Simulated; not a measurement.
Data:

CaTiO$_{3}$:
```yaml
crystal:
  lattice:
    - [3.80358, 0.00000, 0.00000]
    - [0.00000, 3.80358, 0.00000]
    - [0.00000, 0.00000, 3.80358]
  atoms:
    - { symbol: Ca, position: [0.50000, 0.50000, 0.50000] }
    - { symbol: Ti, position: [0.00000, 0.00000, 0.00000] }
    - { symbol: O, position: [0.00000, 0.00000, 0.50000] }
    - { symbol: O, position: [0.00000, 0.50000, 0.00000] }
    - { symbol: O, position: [0.50000, 0.00000, 0.00000] }
```

This is the LDA-relaxed structure.

Q: All from the unnamed program at the LDA level (PAW), unless another level is named. Predict the Born charges (a third of the trace).

A: Ca +2.58, Ti +7.28, O -3.29 e.

Q: What about the electronic dielectric constant ε∞ (DFPT)?

A: 6.28.

Space group Pm-3m (cubic perovskite). The workflow started from an entry of the Crystallography Open Database (COD), which files this formula under 5 space groups. Its standing as an ambient phase is unchecked. The LDA relaxation kept the symmetry of its start. At this level the phase is dynamically unstable (imaginary phonons). No spin polarisation was allowed.

Potentials: the later of the program's two PAW sets.
